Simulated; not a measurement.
TlBr (CsCl type, Pm-3m) at seven volumes, the unnamed program at the r²SCAN level (PAW), scaled uniformly. One row is withheld.

```csv
V (Å³/atom),P (GPa)
29.043,2.95
30.000,1.78
30.958,?
31.915,0.00
32.873,-0.67
33.830,-1.23
34.788,-1.70
```

Problem. Fit the shown pressures and predict the withheld one.

Solution. P = (3/2)B₀(x^(7/2) − x^(5/2))[1 + (3/4)(B′ − 4)(x − 1)] with x = (V₀/V)^(2/3). Least squares on the six rows gives V₀ = 31.917 Å³/atom, B₀ = 24.6 GPa, B′ = 5.11. At V = 30.958, x = 1.0205 and P = 0.81 GPa. The run itself gave 0.81 GPa.

The r²SCAN relaxation kept the symmetry of its start. The volume moved by -35 % from the start of the relaxation. Spin–orbit coupling is left out wherever it is not named.

Potentials: the later of the program's two PAW sets.
